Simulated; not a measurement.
Problem. YAs (rock salt, Fm-3m) is relaxed with the unnamed program at the PBE level (PAW). What lattice parameters of the conventional cell result?

Solution. a = 5.825 Å.

Problem. Is it a metal or does it have a gap at this level?

Solution. No gap at this level.

The workflow started from a Materials Project entry (that database holds measured and hypothetical structures alike); the Crystallography Open Database files this formula in space group No. 225, but the cells were not matched. Its standing as an ambient phase is unchecked. The cell was relaxed with PBE under the symmetry of its start; its stability against distortions is not shown here. The run is not spin-polarised. Spin–orbit coupling is left out wherever it is not named.

Potentials: the later of the program's two PAW sets.
